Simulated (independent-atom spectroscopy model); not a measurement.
Electron backscattering and penetration of Tb₂S₃

Material: Tb₂S₃, density 6.327 g/cm³ (from a DFT-relaxed cell). Monte Carlo simulation with 6000 electron tracks, free-atom Dirac elastic cross sections and the Joy-Luo stopping power; no straggling, secondaries or channelling.

Beam tilt 45° from the normal.

| beam (keV) | backscatter coefficient | mean exit energy / beam energy | depth holding 99 % of tracks (nm) | median deposition depth (nm) | radius holding 90 % of exits (nm) |
| --- | --- | --- | --- | --- | --- |
| 3 | 0.45 | 0.74 | 79 | 20 | 41 |
| 7 | 0.47 | 0.74 | 270 | 72 | 150 |
| 10 | 0.47 | 0.76 | 480 | 130 | 270 |

Run: 0.59 s of CPU time on 1 thread of Intel(R) Xeon(R) Processor @ 2.60GHz (shared host), peak memory 0.87 GiB.
